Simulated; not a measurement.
A run. Input:

Input:
```yaml
crystal:
  lattice:
    - [0.0, 2.4815320859, 2.4815320859]
    - [2.4815320859, 0.0, 2.4815320859]
    - [2.4815320859, 2.4815320859, 0.0]
  atoms:
    - { symbol: O, position: [0.0, 0.0, 0.0], spin: -0.1 }
    - { symbol: Eu, position: [0.5, 0.5, 0.5], spin: 6.96 }
kpoints:
  mp_grid: { grid: [14, 14, 14] }
basis: { xc_grid: 2 }
hamiltonian:
  xc: pbesol
  pseudopotentials: { kind: paw }
magnetization: { spin_polarized: true }
scf:
  occupations: { method: gaussian, width: 0.05 }
relax:
  f_tol: 0.002
  max_steps: 60
  cell: { stress_tol: 0.015 }
output: { eigenvalues: true, populations: true }
```

Output (shortened):

```
Eu: projections on atomic orbitals take those of the free atom [Kr 4d10] 4f7 5s2 5p6 5d0 6s2, of charge +0.00 (hamiltonian.pseudopotentials.projection_atoms) …
Pseudopotential: O, paw, valence charge 6
Pseudopotential: Eu, paw, valence charge 17
Functional definition: PBEsol
Crystal: 2 atoms, lattice volume = 30.563 Å³
Basis set: ecut = 420 eV, 609 PW (Γ), exchange–correlation on 48×48×48 points (8 copies of the dense FFT grid, shifted against one another)
Bands: 20, of which v1, the nominal top of the filled ones, is band 12 counted from 1 (11 counted from 0)
Symmetry: 48 space group operations
Space group: Fm-3m (ITA 225), of the structure as read, at distance tolerance 3.1e-5 Å
k-points: 104 of 2744
Starting moments: Σ|m| = 7.06 μB on 2 of 2 sites
Mixer restart at iter 1: flushing history
spin=Collinear: Kerker preconditioning applied to the charge; magnetization (m = ρ↑ − ρ↓) channel mixes plain (no charge-response kernel on spin).
Mixer restart at iter 4: flushing history
SCF 1 converged in 12 iterations: F = -9228.573452 eV  dr2 = 1.51e-10
relax step   1: F+E_penalty+E_count = -9228.57345227 eV  Δ(F+E_penalty+E_count) = +0.000e0 eV  max|allowed force component| = 0.0 eV/Å  Δτ_max = 0.0000 Å  P = +0.359 GPa  Ω = 30.563 Å³  (12 SCF iters, dr2 threshold 1.00e-7 eV, accepted)
Crystal: 2 atoms, lattice volume = 30.725 Å³
Starting moments: Σ|m| = 7.06 μB on 2 of 2 sites; this step starts from the density that it was given
spin=Collinear: Kerker preconditioning applied to the charge; magnetization (m = ρ↑ − ρ↓) channel mixes plain (no charge-response kernel on spin).
SCF 2 converged in 6 iterations: F = -9228.572998 eV  dr2 = 7.56e-9
relax step   2: F+E_penalty+E_count = -9228.57299839 eV  Δ(F+E_penalty+E_count) = +4.539e-4 eV  max|allowed force component| = 0.0 eV/Å  Δτ_max = 0.0000 Å  P = -0.264 GPa  Ω = 30.725 Å³  energy of the carried Pulay correction = -5.016e-4 eV  (6 SCF iters, dr2 …
Crystal: 2 atoms, lattice volume = 30.656 Å³
spin=Collinear: Kerker preconditioning applied to the charge; magnetization (m = ρ↑ − ρ↓) channel mixes plain (no charge-response kernel on spin).
SCF 3 converged in 6 iterations: F = -9228.573268 eV  dr2 = 1.48e-9
relax step   3: F+E_penalty+E_count = -9228.57326792 eV  Δ(F+E_penalty+E_count) = -2.695e-4 eV  max|allowed force component| = 0.0 eV/Å  Δτ_max = 0.0000 Å  P =  0.000 GPa  Ω = 30.656 Å³  energy of the carried Pulay correction = -2.890e-4 eV  (6 SCF iters, dr2 …
Crystal: 2 atoms, lattice volume = 30.656 Å³
spin=Collinear: Kerker preconditioning applied to the charge; magnetization (m = ρ↑ − ρ↓) channel mixes plain (no charge-response kernel on spin).
SCF 4 converged in 9 iterations: F = -9228.573603 eV  dr2 = 1.31e-13
relax step   4: F+E_penalty+E_count = -9228.57360288 eV  Δ(F+E_penalty+E_count) = -3.350e-4 eV  max|allowed force component| = 0.0 eV/Å  Δτ_max = 0.0000 Å  P = +0.014 GPa  Ω = 30.656 Å³  stress off target by 1.43e-2 GPa  SCF on the basis re-selected at this …
the relaxation's final electronic state is not compared with the one that a single-point calculation of its input finds at the relaxed geometry …
SCF converged after 9 iterations
Magnetization: 6.9176 μB (14.9588 up, 8.0412 down)
Absolute magnetization: 7.1112 μB (∫|ρ↑−ρ↓|, with the PAW one-centre terms)
Spin contamination: 0.0165 ħ² per cell (⟨S²⟩ above its minimum at these occupations)
Per-site moments (μB) at R_I (Å): [(-0.07789064635905646, 1.0246756268650274), (6.520973275314537, 1.0246756268650274)]
Free energy (F): -9228.573603 eV
Harris-Foulkes:  -9228.573603 eV  (|F-HF|=3.64e-12)
Internal energy: -9228.571774 eV  (E = F + TS)
E sigma→0 (E₀):  -9228.572688 eV
Entropy (-TS):   -0.001829 eV (-0.915 meV/atom)
Fermi energy:    15.586566 eV
--- Per-component energies (eV) ---
  E_band       = 95.386167
  E_kinetic    = 535.708428
  E_local      = -1817.371281  (includes V_loc(G=0)·N_el)
  E_nonlocal   = 512.315076
  E_hartree    = 709.081545
  E_xc         = -253.986832
  E_vxc        = -302.659588  (∫ρ·V_xc dr)
  E_paw        = -6433.348007  (= ΣΔE_a)
  E_vpaw       = -250.771945  (= ΣTr[D̂ρ^β])
  E_aug_tail   = 0.002394  (compensation charges beyond the density's cutoff)
  E_ewald      = -2481.595216
  E_core_change = 0.622119  (= ΣΔE_core)
  E_smearing   = -0.001829  (= −TS)
  E_closure    = 0.000000  (closes the sum)
  Σ components = -9228.573603   (vs F -9228.573603, Δ=0.00e0)
--- Forces (eV/Å), atoms counted from 1 ---
  atom   1  O      0.00000000     0.00000000     0.00000000
  atom   2  Eu     0.00000000     0.00000000     0.00000000
  max |Σ_I F_I| component: 0.0 eV/Å
--- Stress (GPa, compression-positive) ---
        0.014295       0.000000       0.000000
        0.000000       0.014295       0.000000
        0.000000       0.000000       0.014295
  P = ⅓ Tr σ = 0.0143 GPa (0.143 kbar)
--- Band table (eV; the first three rows and the last of 208) ---
  k-point 0 ↑: bands = ["-25.8188", "-4.0666", "-4.0666", "-4.0666", "-3.4137", "11.4339", "11.4339", "11.4339", "14.8217", "15.3300", "15.3300", "15.3300", "15.6657", "15.7045", "15.7045", "15.7045", "17.1577", "17.1577", "17.1577", "19.6363"]
  k-point 1 ↑: bands = ["-25.8116", "-4.3988", "-4.0724", "-4.0724", "-3.0990", "11.2535", "11.3633", "11.3633", "14.8107", "15.3017", "15.3017", "15.3306", "15.5899", "15.6556", "15.6556", "16.0056", "17.1957", "17.3037", "17.3037", "19.8329"]
  k-point 2 ↑: bands = ["-25.7915", "-4.9154", "-4.0884", "-4.0884", "-2.6317", "10.8151", "11.1728", "11.1728", "14.7884", "15.2363", "15.2363", "15.3320", "15.4795", "15.5492", "15.5492", "16.7319", "17.2937", "17.7011", "17.7011", "20.3665"]
  k-point 103 ↓: bands = ["-22.6092", "-4.2855", "-2.9049", "-2.7023", "-1.1516", "10.4121", "11.6028", "11.6437", "17.1900", "18.3758", "19.6638", "19.7004", "19.8214", "19.9043", "19.9199", "20.3196", "20.6307", "21.4603", "24.4510", "24.4907"]
--- Relaxed structure (3 steps of the walk, 3 accepted, 1 SCFs on fresh bases) ---
  F+E_penalty+E_count = -9228.57360288 eV   max|allowed force component| = 0.0 eV/Å   (the final SCF, on the basis selected at the relaxed cell)
  cell:  # Å, volume = 30.6561 Å³
    - [0.0, 2.4840621257334, 2.4840621257334]
    - [2.4840621257334, 0.0, 2.4840621257334]
    - [2.4840621257334, 2.4840621257334, 0.0]
  atoms:
    - { symbol: O, position: [0.0, 0.0, 0.0] }
    - { symbol: Eu, position: [0.5, 0.5, 0.5] }
--- Löwdin populations: 2 sites ---
  site symbol       q [e]    m [muB]
     0      O      6.4465    -0.1023
     1     Eu     16.5239     7.0120
  spilling = 0.001286 (of n_electrons = 23.000000)
```

Cost: about 50 core-seconds (a rough figure) on shared cores.

The PBEsol relaxation kept the symmetry of its start. The runs shown start from the moments given; the last run of the workflow is ferromagnetic, chosen from 3 collinear starts compared on coarse meshes (ties went to the first, and starts can fall back to one state), not a proven ground state. Textbook magnetic order: ferromagnetic. The 4f shell is in the valence, and the state reached may lie above the lowest one. No Hubbard U is applied, and the run ends as a metal with 4f levels at the Fermi energy, whereas real EuO is a ferromagnetic semiconductor; the relaxed cell belongs to this metallic state. Scalar-relativistic: spin–orbit coupling is off unless named, which matters more the heavier the elements.

Potentials: the later of the program's two PAW sets.

The program is a plane-wave DFT code.
